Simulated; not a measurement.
An input:

Input:
```yaml
crystal:
  lattice:
    - [-2.3491744566, 2.3491744566, 4.6029500006]
    - [2.3491744566, -2.3491744566, 4.6029500006]
    - [2.3491744566, 2.3491744566, -4.6029500006]
  atoms:
    - { symbol: Al, position: [0.75, 0.25, 0.5] }
    - { symbol: Al, position: [0.0, 0.0, 0.0] }
    - { symbol: In, position: [0.25, 0.75, 0.5] }
    - { symbol: In, position: [0.5, 0.5, 0.0] }
    - { symbol: N, position: [0.6722221407, 0.125, 0.0472221407] }
    - { symbol: N, position: [0.875, 0.9222221407, 0.5472221407] }
    - { symbol: N, position: [0.0777778593, 0.625, 0.9527778593] }
    - { symbol: N, position: [0.375, 0.3277778593, 0.4527778593] }
kpoints:
  mp_grid: { grid: [8, 8, 8] }
basis: { xc_grid: 2 }
hamiltonian:
  xc: pbesol
  pseudopotentials: { kind: paw }
scf:
  occupations: { method: gaussian, width: 0.01 }
relax:
  f_tol: 0.002
  max_steps: 60
  cell: { stress_tol: 0.015 }
output: { eigenvalues: true }
```

Task: How many symmetry operations and irreducible k-points will the run report?

Result: 8 operations, 59 of 512 k-points.

Task: With a cutoff of 420 eV, how many plane waves at Γ?

Result: 2007.

It took roughly 20 core-seconds on shared server cores.

Space group I-42d (chalcopyrite). The workflow started from a Materials Project entry (that database holds measured and hypothetical structures alike); the Crystallography Open Database copy checked does not list it. Whether it is the stable phase at ambient conditions was not checked. Symmetry was held in the PBEsol relaxation; its stability against distortions is not shown here.

Potentials: the later of the program's two PAW sets.

The program is a plane-wave DFT code.
